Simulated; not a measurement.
BeAg (CsCl type), relaxed with PBEsol (plane waves, PAW): a = 2.9094 Å, b = 2.9094 Å, c = 2.9094 Å, α = 90.00°, β = 90.00°, γ = 90.00°.

| Quantity | Result |
|---|---|
| ΔH_f (eV/atom) | 0.09 |
| B₀ by P(V) fit (GPa) | 135 |
| K_Hill (GPa) | 136 |
| G_Hill (GPa) | 56.7 |
| Θ_D (K) | 387 |

Task: The same phase is relaxed and computed with r²SCAN in the same code. What are the cell and these values now?

Result: a = b = c = 2.931 Å, α = β = γ = 90.00°.

* **ΔH_f (eV/atom)**: 0.18
* **B₀ by P(V) fit (GPa)**: 128
* **K_Hill (GPa)**: 128
* **G_Hill (GPa)**: 55.1
* **Θ_D (K)**: 383

Typed or built starts, not in the databases checked: BeAg, CsCl type. All cells were relaxed under the symmetry of their starts (and spin orders); stability against distortions was not tested throughout. Rows with no word on spin ran without spin polarisation. Spin–orbit coupling is left out wherever it is not named.

Potentials: the earlier of the program's two PAW sets. The files were generated under PBE; for other functionals the program regenerates the frozen cores, and for LDA and PBEsol the local potential too.

The program is a plane-wave DFT code.

Formation energies count from the lowest solids of the elements computed at the same level, not from gases.
